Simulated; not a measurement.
VCu3Se4:
```yaml
crystal:
  lattice:
    - [5.58162, 0.00000, 0.00000]
    - [0.00000, 5.58162, 0.00000]
    - [0.00000, 0.00000, 5.58162]
  atoms:
    - { symbol: V, position: [0.00000, 0.00000, 0.00000] }
    - { symbol: Cu, position: [0.00000, 0.50000, 0.00000] }
    - { symbol: Cu, position: [0.50000, 0.00000, 0.00000] }
    - { symbol: Cu, position: [0.00000, 0.00000, 0.50000] }
    - { symbol: Se, position: [0.24279, 0.24279, 0.24279] }
    - { symbol: Se, position: [0.24279, 0.75721, 0.75721] }
    - { symbol: Se, position: [0.75721, 0.75721, 0.24279] }
    - { symbol: Se, position: [0.75721, 0.24279, 0.75721] }
```

Relaxed with r²SCAN.

**Question.** Give charges and volumes of the independent atoms from Bader basins, r²SCAN (plane waves, PAW).

**Answer.** 

| atom | Bader charge (e) | Bader volume (Å³) |
|---|---|---|
| V1 | +1.36 | 10.1 |
| Cu2 | +0.39 | 14.5 |
| Se5 | -0.63 | 30.1 |

Space group P-43m. The first step of the workflow began from a Materials Project structure, measured or hypothetical; the Crystallography Open Database copy checked does not list it. Whether it is the stable phase at ambient conditions was not checked. The cell was relaxed with r²SCAN under the symmetry of its start; its stability against distortions is not shown here. No spin polarisation was allowed.

Potentials: the later of the program's two PAW sets.
